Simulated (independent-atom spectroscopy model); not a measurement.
# Photoelectron survey of CaCu₅

Material: CaCu₅, density 6.708 g/cm³ (from a DFT-relaxed cell). Simulated without chemical shifts from Dirac-Slater cross sections, dipole angular factors and TPP-2M paths; analyser transmission is flat. The TPP-2M gap parameter is set to 0, which shortens the paths if the solid is an insulator. Listed are full shells bound by more than 14 eV, with kinetic energy above 150 eV and area above 1 % of the strongest (a doublet is listed only if both partners pass the cuts on binding and kinetic energy, and then whole if its stronger partner passes 1 %); Auger lines and the 2s levels of N, O and F are left out, and shallow levels are bands in real solids.

Conditions: photon energy 1486.7 eV, 90° between source and analyser.

```
binding energy (eV)  assignment  relative intensity
               25.4       Ca 3p                 1.2
               75.1    Cu 3p3/2                19.9
               77.3    Cu 3p1/2                10.3
              122.5       Cu 3s                12.4
              346.2    Ca 2p3/2                 6.6
              349.7    Ca 2p1/2                 3.4
              438.4       Ca 2s                 5.5
              932.7    Cu 2p3/2               100.0
              952.3    Cu 2p1/2                50.2
             1096.7       Cu 2s                29.4
```
